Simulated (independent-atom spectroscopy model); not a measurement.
Calculated for a thin film: kinematic factor at the mean atomic weight, Rutherford cross section in the laboratory frame with L'Ecuyer screening, area = atoms × cross section. Energy loss, isotope splitting and nuclear resonances are left out, resolution is ideal, and atoms about as light as the ion give no peak. Conditions: 2 MeV ⁴He ions, scattering angle 170°.

Q: Every element of the compound shows at least one peak. Which elements are present, and in what ratio?

| energy (keV) | relative intensity |
| --- | --- |
| 623 | 5.4 |
| 1344 | 50.6 |
| 1525 | 100.0 |

In this model the signal per atom, relative to the largest, is 0.0535 for the peak at 623, 0.506 for the peak at 1344, 1.00 for the peak at 1525.

A: CaNiN. Assignments: 623 N, 1344 Ca, 1525 Ni. Intensity over signal per atom gives N 5.4/0.0535 ≈ 100, Ca 50.6/0.506 ≈ 100, Ni 100.0/1.00 ≈ 100, in the ratio 1 : 1 : 1.
